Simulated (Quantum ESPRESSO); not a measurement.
## ¹¹⁹Sn Mössbauer quadrupole splitting in SnH₈(NF₃)₂

```xyz
17
Lattice="6.2864 0.0000 0.0000 -3.1432 5.4442 0.0000 0.0000 0.0000 4.8407" Properties=species:S:1:pos:R:3 pbc="T T T"
Sn     0.0000     0.0000     0.0000
H      0.0000     3.6295     4.0590
H      3.1432     1.8147     0.7817
H      0.8361     4.1122     2.6985
H      2.3071     1.3320     2.1422
H     -0.8361     4.1122     2.6985
H      3.9793     1.3320     2.1422
H      0.0000     2.6640     2.6985
H      3.1432     2.7802     2.1422
N      0.0000     3.6295     3.0732
N      3.1432     1.8147     1.7675
F      1.4379     0.8302     3.7141
F      1.7053     4.6141     1.1266
F      4.8486     0.8302     3.7141
F     -1.7053     4.6141     1.1266
F      3.1432     3.7839     3.7141
F      0.0000     1.6603     1.1266
```
The cell was made here from a computed Materials Project entry: H2 and its equivalents moved by 0.04 Å along (0.00, 0.00, -1.00), space group kept. The parent is SnH8(NF3)2 in P-3m1; whether this form has been observed was not checked. Stability against distortions was not tested.

Cores are frozen. Against all-electron runs on small test molecules, this scheme's |Vzz| missed by −3 to +1 % on H, under 1 % on N, −6 to +4 % (−29 % in KF) on F. Sn had no test against all-electron runs. Spin–orbit coupling is left out, a limit on Sn.

Question: Which quadrupole splittings follow from PBE PAW (JTH datasets; density from pw.x of a modified build of Quantum ESPRESSO, gradients reconstructed from it by a script) (30 Ha, k-mesh 4×4×5 through Γ), with |Q| = 0.132 barn for the excited I = 3/2 Mössbauer level and E_γ = 23.875 keV? Use Δ = ½|eQVzz|(1 + η²/3)^½ c/E_γ, as seen without magnetic splitting.

Answer: 
```json
[
 {"site": "Sn (atom 1)", "Vzz (10²¹ V/m²)": "1.22", "η": "0.00", "Δ (mm/s)": "0.10"}
]
```
